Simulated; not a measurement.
Al2Cu in space group I4/mcm (No. 140; Cu on 4a, Al on 8h) at seven volumes, DFT-PBEsol with PAW potentials, shape and atoms relaxed at each. One row is withheld.

| V (Å³/atom) | P (GPa) |
|---|---|
| 13.153 | 12.67 |
| 13.587 | ? |
| 14.020 | 3.54 |
| 14.454 | 0.00 |
| 14.887 | -3.01 |
| 15.321 | -5.56 |
| 15.755 | -7.72 |

### Question
Fit the shown pressures and predict the withheld one.

### Answer
P = (3/2)B₀(x^(7/2) − x^(5/2))[1 + (3/4)(B′ − 4)(x − 1)] with x = (V₀/V)^(2/3). Least squares on the six rows gives V₀ = 14.453 Å³/atom, B₀ = 109 GPa, B′ = 4.50. At V = 13.587, x = 1.0421 and P = 7.74 GPa. The run itself gave 7.73 GPa.

Symmetry was held in the PBEsol relaxation; of distortions, only those at the zone centre were tested. No spin polarisation was allowed.

Potentials: the earlier of the program's two PAW sets. The files were generated under PBE; for other functionals the program regenerates the frozen cores, and for LDA and PBEsol the local potential too.
